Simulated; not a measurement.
**How far is this Ge3F2 from the hull?**

All numbers below come from DFT PBE, scalar-relativistic, plane waves, PAW. All cells share a 420 eV cutoff and Γ-centred k meshes spaced at most about 0.3 Å⁻¹ (about 0.25 or finer for metals, 2π included). No spin polarisation.

Energies over the elements count from the elements' standard structures at the same level (F₂ as a molecule), with no fitted energy shifts.

These are static total energies at zero pressure. Weakly bound directions are ill-defined at this level, which has no dispersion term (Ge3F2 P-3m1, GeF2 P2_12_12_1).

The competitors are the elements and 5 reference phases of this chemical system (from databases or known types: Ge3F8, Ge5F12, Ge7F16, GeF2, GeF4), relaxed at the same level; other known phases may be missing.

The candidate was reached from: close-packed metal layers stacked ABC.

```cif
data_structure
_symmetry_space_group_name_H-M 'P-3m1'
_symmetry_Int_Tables_number 164
_cell_length_a 3.3018
_cell_length_b 3.3018
_cell_length_c 12.2274
_cell_angle_alpha 90.000
_cell_angle_beta 90.000
_cell_angle_gamma 120.000
_cell_volume 115.44
loop_
_atom_site_label
_atom_site_type_symbol
_atom_site_symmetry_multiplicity
_atom_site_Wyckoff_symbol
_atom_site_fract_x
_atom_site_fract_y
_atom_site_fract_z
_atom_site_occupancy
Ge1 Ge 2 d 0.33333 0.66667 0.91434 1
Ge2 Ge 1 b 0.00000 0.00000 0.50000 1
F1 F 2 d 0.33333 0.66667 0.40286 1
```

The lowest competing mixture at this composition:

| phase | space group | source | share of atoms | ΔE_f (eV/atom) |
| --- | --- | --- | --- | --- |
| Ge | - | element | 0.4000 | -0.0032 |
| GeF2 | P2_12_12_1 (No. 19) | COD | 0.6000 | -2.094 |

The lowest database cell of Ge (-0.0032) lies slightly below the reference, hence the non-zero entry.

Question: What are the hull's energy here, the candidate's formation energy and its margin?

Answer: The hull lies at -1.258 eV/atom, the weighted sum of the last column. The candidate has -0.835 eV/atom, which is 0.42 eV/atom above it. The candidate matches no cell in the subsets of the Crystallography Open Database and the Materials Project at hand. A phase this far over the hull is unlikely to be made.
